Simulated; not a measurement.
Relaxed hypothetical Sb (diamond):

```
CELL_PARAMETERS angstrom
      0.00000     6.98631     6.98631
      3.49316     0.00000     3.49316
      3.49316     3.49316     0.00000
ATOMIC_POSITIONS crystal
  Sb 0.37500 0.75000 0.75000
  Sb 0.87500 0.75000 0.75000
  Sb 0.25000 0.50000 0.50000
  Sb 0.75000 0.50000 0.50000
```

The atoms are displaced by Q × the pattern below (from a DFPT mode at L = (0.5, 0.0, 0.0), largest move 1; Q in Å), at fixed cell. (q is in reciprocal vectors of the primitive cell; the cell shown is doubled to hold the pattern.)

| atom | x | y | z |
|---|---|---|---|
| Sb1 | -0.577 | 0.577 | 0.577 |
| Sb2 | 0.577 | -0.577 | -0.577 |
| Sb3 | -0.577 | 0.577 | 0.577 |
| Sb4 | 0.577 | -0.577 | -0.577 |

Level of theory: PBE (plane waves to 420 eV, PAW, scalar-relativistic). k mesh 6×12×12 (Γ-centred), Fermi-Dirac smearing 0.05 eV. With partly filled bands, energies and forces of such displacements shift with the k mesh and the smearing. Sb was placed on the diamond prototype; in this space group it isn't among the measured cells at hand, so it is a hypothetical phase, unless it forms under other conditions; the measured ambient cells at hand have space group No. 166. Sb was relaxed with its symmetry unable to fall. Spin-orbit coupling is left out, though Sb is heavy.

At one point of the scan the forces (eV/Å) are:

| atom | Fx | Fy | Fz |
|---|---|---|---|
| Sb1 | 0.333 | -0.333 | -0.333 |
| Sb2 | -0.138 | 0.138 | 0.138 |
| Sb3 | 0.138 | -0.138 | -0.138 |
| Sb4 | -0.333 | 0.333 | 0.333 |

### Question
Which point is it?
A. Q = 0.017 Å
B. Q = 0.083 Å
C. Q = 0.033 Å
D. Q = 0.100 Å

### Answer
B, Q = 0.083 Å

(A displaced cell: forces are minus the slopes of the energy, force constants its curvatures, and phonons follow from these.)
